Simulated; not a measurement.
## How far is this GeI4 from the hull?

Computed with an electronic-structure code, DFT PBE, scalar-relativistic, plane waves, PAW. Settings: cutoff 420 eV, Γ-centred meshes spaced at most about 0.3 Å⁻¹, and about 0.25 Å⁻¹ or finer for metals (2π included), Gaussian smearing. No spin polarisation.

Formation energies are uncorrected and refer to the elements' standard structures at the same level.

Temperature and zero-point effects are left out. No dispersion correction is applied, so the spacing and binding between layers, chains or molecules are poorly described (R-3m, Pa-3), and this can change margins and order among such cells. These runs have no spin–orbit coupling, which can matter for I. The reference form of I is held partly by dispersion forces, which this level lacks.

The competitors are the elements and 2 reference phases of this chemical system (from databases or known types: GeI2, GeI4), relaxed at the same level; other known phases may be missing.

The candidate was reached from: BiPb4 type (R-3m).

```xyz
5
Lattice="2.0703 1.1953 13.2568 -2.0703 1.1953 13.2568 0.0000 -2.3905 13.2568" Properties=species:S:1:pos:R:3 pbc="T T T"
Ge    0.0000    0.0000    0.0000
I     0.0000    0.0000   15.0743
I     0.0000    0.0000   31.8709
I     0.0000    0.0000    7.8996
I     0.0000    0.0000   24.6962
```

**Question.** Is it stable, and against what?

**Answer.** Not the lowest form: another structure of the same formula lies lower. Its formation energy is 0.053 eV/atom. The lowest competing phase at this composition is this:

| phase | space group | source | share of atoms | ΔE_f (eV/atom) |
| --- | --- | --- | --- | --- |
| GeI4 | Pa-3 (No. 205) | Materials Project | 1.0000 | -0.289 |

The candidate lies 0.34 eV/atom above this phase. The candidate matches no cell in the subsets of the Crystallography Open Database and the Materials Project at hand. The margin is far too high for a likely synthesis.
